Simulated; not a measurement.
Here is the system:

CoPt3:
```
CoPt3
1.0
    3.83126     0.00000     0.00000
    0.00000     3.83126     0.00000
    0.00000     0.00000     3.83126
Co Pt
1 3
Direct
  0.00000   0.00000   0.00000
  0.00000   0.50000   0.50000
  0.50000   0.00000   0.50000
  0.50000   0.50000   0.00000
```
Starting moments (μB, in the order of the atoms Co Pt Pt Pt): 1.9 0.3 0.3 0.3.

This is the PBEsol-relaxed structure.

All from the unnamed program at the PBEsol level (PAW), unless another level is named. Predict the formation energy from the elements (no fitted shifts).

-0.050 eV/atom.

Predict the density of states at the Fermi level.

1.4 states/eV per atom (mean over ±0.08 eV).

Space group Pm-3m (Cu3Au type). The PBEsol relaxation kept the symmetry of its start. Spin order of the final state: ferromagnetic, chosen from 4 collinear starts compared on coarse meshes (ties went to the first, and starts can fall back to one state), not a proven ground state. The references are the lowest solids computed at this level, not always the standard phases. Spin–orbit coupling is left out wherever it is not named.

Potentials: the later of the program's two PAW sets.
